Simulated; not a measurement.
AlAs:
```yaml
crystal:
  lattice:
    - [0.00000, 2.83821, 2.83821]
    - [2.83821, 0.00000, 2.83821]
    - [2.83821, 2.83821, 0.00000]
  atoms:
    - { symbol: Al, position: [0.00000, 0.00000, 0.00000] }
    - { symbol: As, position: [0.25000, 0.25000, 0.25000] }
```

Plane-wave PAW r²SCAN gives a gap of 1.81 eV without spin–orbit coupling, maximum at Γ, minimum at X.

Question: What happens when spin–orbit coupling is switched on?

Answer: The gap drops by 0.09 eV, to 1.72 eV; maximum at Γ, minimum at X.

Question: How large is the spin–orbit splitting of the valence top at Γ?

Answer: The fourfold level lies 0.29 eV above the split-off pair.

Question: Give the electron effective mass with spin–orbit coupling.

Answer: 0.24, 0.24, 0.82 mₑ (principal values).

Question: Give the hole effective mass with spin–orbit coupling, band 1 of 2 at the edge.

Answer: 0.46 along [100], 0.89 along [110], 1.2 along [111] (mₑ).

Question: Give the hole effective mass with spin–orbit coupling, band 2 of 2 at the edge.

Answer: 0.17 along [100], 0.15 along [110], 0.14 along [111] (mₑ).

Space group F-43m (zinc blende). The cell was relaxed with r²SCAN under the symmetry of its start.

Potentials: the earlier of the program's two PAW sets. The files were generated under PBE; for other functionals the program regenerates the frozen cores, and for LDA and PBEsol the local potential too.
